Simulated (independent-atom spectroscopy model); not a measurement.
Model calculation of the refractive index n = 1 − δ + i β from Henke atomic scattering factors, independent atoms; the tables cover 30 eV to 30 keV.

The intended calculation: FePH₆NO₅, density 2.494 g/cm³, photon energy 929.7 eV.

Q: This was typed. What does the program do?

```yaml
formula: Fe5PH6NO
density: 2.494   # g/cm3
photon_energy: 929.7   # eV
```

A: It runs and returns δ = 4.833e-04, β = 2.450e-04. The atom counts were typed in reverse order, Fe₅PH₆NO for FePH₆NO₅. The sound input gives δ = 5.704e-04 and β = 1.665e-04.
